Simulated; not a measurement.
**Rb3Ba: what symmetry allows forces and stress to be**

```xyz
4
Lattice="0.0000 5.1229 5.1229 5.1229 0.0000 5.1229 5.5641 5.5641 -0.4412" Properties=species:S:1:pos:R:3 pbc="T T T"
Rb    2.5433    2.5433    2.5796
Rb    8.1437    8.1437    7.2250
Rb    5.3435    5.3435    4.9023
Ba    0.0000    0.0000    0.0000
```

Level of theory: DFT PBE, scalar-relativistic, plane waves, PAW.

Plane waves to 420 eV, a k mesh through Γ of 6×6×6 on the computed 4-atom cell and Gaussian smearing (0.10 eV); no spin polarisation.

This distorted cell has space group R-3m, with 12 operations.

Problem. Without a calculation: in which directions can each atom feel a force?

Solution. A force must be left unchanged by every operation that keeps its atom in place, so it lies in the space that those operations leave fixed. Atoms that the group maps onto each other feel forces of one size.
```
atom site symmetry operations at the site equivalent to atom allowed force (Cartesian)
 Rb1             3m                       6                   1  along (0.58, 0.58, -0.58)
 Rb2             3m                       6                   1  along (0.58, 0.58, -0.58)
 Rb3            -3m                      12                   3                       none
 Ba4            -3m                      12                   4                       none
```

That leaves 1 independent force component of 12. A relaxation in this cell that keeps the symmetry moves the atoms in these directions alone.

Problem. And the stress tensor?

Solution. It must be invariant under the point group, which leaves 2 independent components: xx = yy, xx = zz, yy = zz, yz = xz. Further linear relations between components hold in this frame.

Problem. Do the computed values obey this?

Solution. Yes. Forces (eV/Å):
```
Rb1  0.094  0.094 -0.094
Rb2 -0.094 -0.094  0.094
Rb3  0.000  0.000  0.000
Ba4  0.000  0.000  0.000
```

Stress (GPa, compression positive, xx yy zz yz xz xy): 0.52 0.52 0.52 0.28 0.28 -0.28. The program imposes the same operations on density, forces and stress, so this confirms the analysis and is no independent test of the calculation.

The PBE single point behind this (4 atoms in its input) took 13 s of wall time on one thread (processor not recorded). The program was a development build.
